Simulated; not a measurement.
AlBiO₃ (space group R3c)

```
CELL_PARAMETERS angstrom
      2.68147     1.54815     4.42060
     -2.68147     1.54815     4.42060
      0.00000    -3.09629     4.42060
ATOMIC_POSITIONS crystal
  Al 0.27875 0.27875 0.27875
  Al 0.77875 0.77875 0.77875
  Bi 0.00644 0.00644 0.00644
  Bi 0.50644 0.50644 0.50644
  O  0.55002 0.07989 0.98842
  O  0.98842 0.55002 0.07989
  O  0.07989 0.98842 0.55002
  O  0.48842 0.57989 0.05002
  O  0.57989 0.05002 0.48842
  O  0.05002 0.48842 0.57989
```

The slice is a (1 -1 0 2) plane (indices of the conventional cell) through the point (0.080, 0.988, 0.550) (fractional), spanned by u = [1 0 -1] and v = [010] in vectors of this cell: u (5.36 Å) and v (5.40 Å, at 90° to u). It covers one period; positions are fractions (u, v).

Computed with PBEsol (plane waves to 420 eV, PAW, scalar-relativistic). k mesh 8×8×8. Inside the PAW spheres the values are not all-electron values, and peaks at nuclei hang on which shells count as valence. AlBiO3 was relaxed with its symmetry unable to fall. Spin-orbit coupling is left out, though Bi is heavy. This structure of AlBiO3 comes from the Materials Project and wasn't matched to a measured cell, so whether it has been observed is unchecked.

Problem. Predict the map of the electrostatic potential energy of an electron, from the cell's mean on the slice.

Solution. 
```
|xxxxx8999998xxxxxx443344xxxx|
|xxxx799999998xxxx31000012xxx|
|xxx78999999998763000000002xx|
|xx8888888899997510xxxxxx003x|
|788887777789987400xxxxxxx025|
|88887666678898620xxxxxxxx015|
|78876555667888620xxxxxxxx015|
|88876555567777520xxxxxxxx026|
|788766556667545300xxxxxx0025|
|x7777666665xxxxx100xxxx0002x|
|xxx7777766xxxxxxx10000000xxx|
|xxx6777765xxxxxxx4310002xxxx|
|xxxx77776xxxxxxxx6665554xxxx|
|xxxx666665xxxxxxx888877xxxxx|
|xxxx443334xxxxxx89999987xxxx|
|xxx31000013xxxx899999998xxxx|
|xxx0000000035789999999987xxx|
|x400xxxxxx00579999888888886x|
|6300xxxxxxx03689988777788887|
|620xxxxxxxx01688887666678888|
|620xxxxxxxx01578877655567888|
|620xxxxxxxx01567776655567888|
|6300xxxxxx002545666655567887|
|xx100xxxx000xxxxxx666667777x|
|xxx000000003xxxxxx66777776xx|
|xxxx2100034xxxxxxxx677776xxx|
|xxxxx555566xxxxxxxx67777xxxx|
|xxxxx778888xxxxxxx456666xxxx|
```
Scale: ten equal steps from 2.00 (start of '0') to 10.54 (end of '9'), in the order '0123456789'. Values: electrostatic potential energy of an electron, from the cell's mean, in eV. The map has 28 points along u (one character each, u = 0 at the left) and 28 along v (v = 0 in the bottom row). Points within 0.8 Å of a nucleus are blanked (x), as the pseudised field means little there. Values under 2 eV are set to 2. The zero, the cell's mean, hangs on the PAW cores.
